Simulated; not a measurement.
Sc (diamond, space group No. 227) is relaxed with PBE in a plane-wave PAW code. What lattice parameters of the conventional cell result?

a = 6.486 Å.

Space group Fd-3m (diamond). The start of the workflow was typed in or built on a structure type; neither database checked (COD, Materials Project) lists it. It is not the phase usual at ambient conditions (space group No. 194). Symmetry was held in the PBE relaxation; whether a distortion lowers the energy is not shown. No spin polarisation was allowed.

Potentials: the earlier of the program's two PAW sets.
